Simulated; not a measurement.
Consider the following.

FeBiO3:
```
CELL_PARAMETERS angstrom
      2.78768     1.60947     4.66583
     -2.78768     1.60947     4.66583
      0.00000    -3.21893     4.66583
ATOMIC_POSITIONS crystal
  Fe 0.02111 0.02111 0.02111
  Fe 0.52111 0.52111 0.52111
  Bi 0.73844 0.73844 0.73844
  Bi 0.23844 0.23844 0.23844
  O  0.30971 0.78357 0.78357
  O  0.78357 0.78357 0.30971
  O  0.78357 0.30971 0.78357
  O  0.80971 0.28357 0.28357
  O  0.28357 0.28357 0.80971
  O  0.28357 0.80971 0.28357
```
The run is spin-polarised; directions of the spins, atom by atom: ↓ ↑ 0 0 0 0 0 0 0 0.

This is the PBEsol-relaxed structure.

Problem. All from DFT-PBEsol with PAW potentials, unless another level is named. Estimate the formation energy from the elements (no fitted shifts).

Solution. -1.20 eV/atom.

Problem. What about the band gap?

Solution. 0.55 eV (direct).

Problem. And the electron effective mass?

Solution. 1.3, 1.3, 1.9 mₑ (principal values).

Problem. Give the valence-band maximum.

Solution. at T.

Space group R3m. The first step of the workflow began from a Materials Project structure, measured or hypothetical; the Crystallography Open Database copy checked does not list it. It is not the phase usual at ambient conditions (space group No. 161). The PBEsol relaxation kept the symmetry of its start, as lowered by the spin order. At this level the phase is dynamically unstable (imaginary phonons). The final state is antiferromagnetic, chosen from 5 collinear starts compared on coarse meshes (ties went to the first, and starts can fall back to one state), not a proven ground state. No Hubbard U is applied. The references are the lowest solids computed at this level, not always the standard phases (solids in place of the gases). Scalar-relativistic: spin–orbit coupling is off unless named, which matters more the heavier the elements.

Potentials: the earlier of the program's two PAW sets. The files were generated under PBE; for other functionals the program regenerates the frozen cores, and for LDA and PBEsol the local potential too.
